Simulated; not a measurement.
The slice is one period of a {100} plane through atoms; its size isn't given.

These are PBE (plane waves to 420 eV, PAW, scalar-relativistic) values and carry that method's errors. These are valence fields of a PAW run, semicore shells included where kept as valence: close to a nucleus they are smooth pseudo fields.

```
|1357899998776666677899998753|
|4568999998776666677899999865|
|7789999998776666677899999987|
|8899999988766666667889999998|
|9999999987766666667789999999|
|9999999887766666667788999999|
|9999998877766666667778899999|
|9999888777666666666777888999|
|8888877776666666666677778888|
|7777777766666666666667777777|
|7777666666666666666666666777|
|6666666666666666666666666666|
|6666666666666666666666666666|
|6666666666666666666666666666|
|6666666666666666666666666666|
|6666666666666666666666666666|
|7777666666666666666666666777|
|7777777766666666666667777777|
|8888877776666666666677778888|
|9999888777666666666777888999|
|9999998877766666667778899999|
|9999999887766666667788999999|
|9999999987766666667789999999|
|8899999988766666667889999998|
|7789999998776666677899999987|
|4568999998776666677899999865|
|1357899998776666677899998753|
|0147899998776666677899998741|
```
Scale: ten equal steps from -1.56 (start of '0') to -0.15 (end of '9'), in the order '0123456789'. Values: log₁₀ of the valence density in e/Å³. The map has 28 points along u (one character each, u = 0 at the left) and 28 along v (v = 0 in the bottom row). The scale is logarithmic, as a density can span decades between atoms and voids.

```
|xxxxx=%@%#*-.   .-*#%@%=xxxx|
|xxxxx*%@@#*-.   .-*#@@%*xxxx|
|xxxx=#@@@#*-.   .-*#@@@#=xxx|
|xxx=#@@@@#+-.   .-+#@@@@#=xx|
|==*#@@@@%#+-.   .-+#%@@@@#*=|
|#%%@@@@@%*+-.. ..-+*%@@@@@%%|
|%@@@@@@%#*=-.....-=*#%@@@@@@|
|%%@@@%%#*+-:.....:-+*#%%@@@%|
|######**+=-::...::-=+**#####|
|****+++=--::::.::::--=+++***|
|--------:::::::::::::-------|
|.........:::::::::::........|
|      ....:::::::::....     |
|       ....:::::::....      |
|      ....:::::::::....     |
|.........:::::::::::........|
|--------:::::::::::::-------|
|****+++=--::::.::::--=+++***|
|######**+=-::...::-=+**#####|
|%%@@@%%#*+-:.....:-+*#%%@@@%|
|%@@@@@@%#*=-.....-=*#%@@@@@@|
|#%%@@@@@%*+-.. ..-+*%@@@@@%%|
|==*#@@@@%#+-.   .-+#%@@@@#*=|
|xxx=#@@@@#+-.   .-+#@@@@#=xx|
|xxxx=#@@@#*-.   .-*#@@@#=xxx|
|xxxxx*%@@#*-.   .-*#@@%*xxxx|
|xxxxx=%@%#*-.   .-*#%@%=xxxx|
|xxxxx=#%%#*-.   .-*#%%#=xxxx|
```
Scale: ten equal steps from 0.20 (start of ' ') to 0.80 (end of '@'), in the order ' .:-=+*#%@'. Values: electron localisation function (ELF). The map has 28 points along u (one character each, u = 0 at the left) and 28 along v (v = 0 in the bottom row). Points within 0.5 Å of a nucleus are blanked (x), as the pseudised field means little there.

Task: Which relaxed crystal do these maps come from?
(A) CsCl (CsCl type)
(B) hypothetical NbP (CsCl type)
(C) ZnCu (CsCl type)

Result: B, hypothetical NbP (CsCl type). Atoms on the slice: P at (0.00, 0.00)

All were relaxed with their symmetry unable to fall. NbP is run without spin polarisation. NbP was placed on the CsCl prototype; in this space group it isn't among the measured cells at hand, so it is a hypothetical phase, unless it forms under other conditions. ZnCu is run without spin polarisation.
